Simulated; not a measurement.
PbS:
```yaml
crystal:
  lattice:
    - [-2.06692, 2.06692, 2.92087]
    - [2.06692, -2.06692, 2.92087]
    - [2.06692, 2.06692, -2.92087]
  atoms:
    - { symbol: Pb, position: [0.00000, 0.00000, 0.00000] }
    - { symbol: S, position: [0.50000, 0.50000, 0.00000] }
```

Relaxed with LDA. Special points in fractions of this cell's reciprocal vectors: Γ (0.000, 0.000, 0.000); X (0.000, 0.000, 0.500); P (0.250, 0.250, 0.250); N (0.000, 0.500, 0.000); M (0.500, 0.500, -0.500); S (0.375, 0.625, -0.375); S0 (-0.375, 0.375, 0.375); R (-0.250, 0.250, 0.500); G (0.500, 0.500, -0.250).

Q: List the band energies nearest the valence-band maximum at these points for the unnamed program at the LDA level (PAW).

A: In eV from the valence-band maximum; about four levels below and three above (degenerate sets whole), none deeper than 8.9 eV; points with the same levels are listed once.

```json
[
 {"k": "Γ", "below": "-6.09 -2.41 -2.40 -2.40", "above": "5.17 5.17 5.18"},
 {"k": "X", "below": "-7.44 -5.66 -3.78 -3.77", "above": "3.52 5.59 5.70"},
 {"k": "P", "below": "-8.29 -4.83 -4.83 -1.12", "above": "2.00 4.53 4.53"},
 {"k": "N", "below": "-1.96 -1.96 0.00", "above": "0.07 1.70 1.71"},
 {"k": "M", "below": "-7.44 -5.66 -3.78 -3.78", "above": "3.51 5.59 5.70 5.70"},
 {"k": "S", "below": "-8.33 -5.22 -3.24 -2.73", "above": "3.19 4.06 5.01"},
 {"k": "R", "below": "-8.29 -4.84 -4.83 -1.13", "above": "1.99 4.53 4.54"}
]
```

Space group Fm-3m (rock salt). Symmetry was held in the LDA relaxation. Point labels and valley counts follow the cell and symmetry of the run, lower than the named group. Spin–orbit coupling is left out wherever it is not named.

Potentials: the earlier of the program's two PAW sets. The files were generated under PBE; for other functionals the program regenerates the frozen cores, and for LDA and PBEsol the local potential too.
